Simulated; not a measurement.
**YTh**

Computed with an electronic-structure code (plane waves, PAW, 420 eV cutoff): PBEsol, scalar-relativistic, no spin polarisation, 10×10×10 k-mesh, Gaussian smearing of 0.05 eV. The datasets are the program's generated set soft_2.

```
CELL_PARAMETERS angstrom
1.76238 1.01751 5.66504
-1.76238 1.01751 5.66504
0.00000 -2.03502 5.66504
ATOMIC_POSITIONS crystal
Th 0.00000 0.00000 0.00000
Y 0.50000 0.50000 0.50000
```

The chain of runs began from a structure of the Materials Project database, expanded in volume; all values here are this work's own. Such entries can be computed or ordered models and not known phases.

At this volume the pressure is -0.20 GPa; it isn't quite the equilibrium of this level of theory.

The cell has space group R-3m (read at 0.01 Å). In it the stress is -0.20, -0.20, -0.21, 0.00, 0.00, 0.00 GPa and the largest force component 0.000 eV/Å. Each change below starts from this cell, without further relaxation. Stress is in GPa, positive in compression, in the order xx, yy, zz, yz, xz, xy; energies are counted from the cell above and are free energies with the smearing's entropy, which match forces and stress in a metal.

Q: What happens when atom 2 (Y) is moved by 0.20 Å along y?

A: The energy changes by 18.2 meV per cell, and the force on it along the shift is -0.183 eV/Å (−F/u = 0.92 eV/Å²). Stress: -0.28, -0.21, -0.10, 0.17, 0.00, 0.00.
| atom | Fx (eV/Å) | Fy | Fz |
| --- | --- | --- | --- |
| Th1 | 0.000 | 0.183 | -0.003 |
| Y2 | 0.000 | -0.183 | 0.003 |
In a harmonic crystal the energy would rise by −½F·u = ½ × 0.92 × 0.20² eV = 18.3 meV, which matches.

Q: What stress follows from an engineering strain of 1 % in zz, atoms carried along?

A: -0.42, -0.42, -1.18, 0.00, 0.00, 0.00 GPa; the energy changes by 2.7 meV per cell.
The change of the stress over the strain gives a clamped-atom stiffness of about 97 GPa for this component, a secant value that lies under the elastic constant in tension and over it in compression, by several per cent for each per cent of strain.
In a harmonic crystal the energy would rise by V(½Cε² − σ₀ε), with σ₀ the stress of the unstrained cell, = 2.7 meV, which matches.

No spin–orbit coupling, a notable omission for heavy elements.

Time and hardware: 3 timed runs behind this (PBEsol single point; inputs of 2 atoms) took 2.5 to 8.4 s of wall time each, on 4 threads (processor not recorded). The program was a development build.
